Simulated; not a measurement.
According to DFT-r²SCAN with PAW potentials, Ce in the nearly fcc (Cu type) structure (R-3m) relaxes to a = 3.298 Å, c = 8.054 Å. Ce has 12 nearest neighbours from 3.29 Å (cuboctahedral).

Electronic character: metallic (no gap). Gap from r²SCAN with spin–orbit coupling: none (metallic).

The bulk modulus is 431 kbar.

The cell lies within 0.08 Å of space group Fm-3m (fcc (Cu type)), so the lower symmetry may be a remainder of the relaxation. The cell keeps a stress of up to 0.3 GPa. The cell was relaxed with r²SCAN under the symmetry of its start. No spin polarisation was allowed. The 4f shell is in the valence. No Hubbard U is applied. Axis ratios of metals converge slowly with the k-mesh, so a and c are less sure than the volume. Spin–orbit coupling is left out wherever it is not named.

Potentials: the later of the program's two PAW sets.
